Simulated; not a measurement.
Ba$_{2}$Cd under strain

All numbers below come from DFT PBEsol, scalar-relativistic, plane waves, PAW. Settings: 420 eV cutoff, 8×8×4 k-mesh, Gaussian smearing of 0.10 eV, no spin polarisation.

Starting point, cell and atoms relaxed:

```
Ba Cd
1.0
     4.20345    0.00000    0.00000
     0.00000    4.20345    0.00000
     0.00000    0.00000   14.82383
Ba Cd
4 2
Direct
  0.00000 0.00000 0.36842
  0.50000 0.50000 0.13158
  0.50000 0.50000 0.86842
  0.00000 0.00000 0.63158
  0.00000 0.00000 0.00000
  0.50000 0.50000 0.50000
```

Deformation: c alone is stretched, the rest of the cell is held and the atoms relax, all within the symmetry that the strain leaves. Energies are extrapolated to zero smearing.

| strain (%) | ΔE (meV/atom) | a (Å) | b (Å) | c (Å) |
| --- | --- | --- | --- | --- |
| -3.0 | 2.9 | 4.203 | 4.203 | 14.379 |
| -2.0 | 1.3 | 4.203 | 4.203 | 14.527 |
| -1.0 | 0.3 | 4.203 | 4.203 | 14.676 |
| +0.0 | 0.0 | 4.203 | 4.203 | 14.824 |
| +1.0 | 0.3 | 4.203 | 4.203 | 14.972 |
| +2.0 | 1.1 | 4.203 | 4.203 | 15.120 |
| +3.0 | 2.6 | 4.203 | 4.203 | 15.269 |

(1) What stiffness (1/V) d²E/dε² at zero strain does a cubic fit over all points give?

Answers

(1) A cubic fit gives (1/V) d²E/dε² = 23 GPa at zero strain (the elastic constant along c at held a and b).

Wall time of the runs with 6 atoms in the input, where recorded: PBEsol single point, 27 s on one thread of Arm Neoverse V1; PBEsol relaxation (6 runs), 49 to 60 s each on one thread of Arm Neoverse V2. Each time covers all that its run computed. The hosts were shared with other jobs. The program was a development build.
